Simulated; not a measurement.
ZnSiP2 (chalcopyrite), relaxed with HSE06 (plane waves, PAW): a = 5.4028 Å, b = 5.4028 Å, c = 10.4647 Å, α = 90.00°, β = 90.00°, γ = 90.00°.

| Quantity | Result |
|---|---|
| gap (eV) | 2.00 |
| B₀ by P(V) fit (GPa) | 91.9 |

Task: The same phase is relaxed and computed with r²SCAN in the same code. What are the cell and these values now?

Result: a = 5.3773 Å, b = 5.3773 Å, c = 10.4661 Å, α = 90.00°, β = 90.00°, γ = 90.00°.

- gap (eV): 1.55
- B₀ by P(V) fit (GPa): 93.5

All cells were relaxed under the symmetry of their starts (and spin orders); stability against distortions was not tested throughout.

Potentials: the later of the program's two PAW sets.

The program is a plane-wave DFT code.
